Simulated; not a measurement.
ZnSe (zinc blende, F-43m) under volume change, r²SCAN in a plane-wave PAW code, scaled uniformly.

```csv
V (Å³/atom),E − E(relaxed) (meV/atom),P (GPa),gap on the k-mesh (eV)
20.683,44.5,7.60,2.29
21.365,…,…,…
22.047,…,…,…
22.729,0.0,0.00,1.87
23.411,3.9,-1.80,1.74
24.092,15.0,-3.34,1.62
24.774,32.1,-4.65,1.51
```

Task: Fill in the missing entries.

Result: 
- 22.047, E − E(relaxed) (meV/atom): 4.4
- 22.047, P (GPa): 2.13
- 22.047, gap on the k-mesh (eV): 2.00
- 21.365, E − E(relaxed) (meV/atom): 18.7
- 21.365, P (GPa): 4.64
- 21.365, gap on the k-mesh (eV): 2.14

Task: What does a third-order Birch–Murnaghan fit give for V₀, B₀ and B′?

Result: V₀ = 22.73 Å³/atom, B₀ = 65.3 GPa, B′ = 4.4.

Task: How does the gap respond to pressure near equilibrium?

Result: dE_g/d ln V ≈ -4.3 eV, so dE_g/dP = −(dE_g/d ln V)/B₀ ≈ 66 meV/GPa (for the gap sampled on this mesh).

Symmetry was held in the r²SCAN relaxation. Spin–orbit coupling is left out wherever it is not named.

Potentials: the later of the program's two PAW sets.
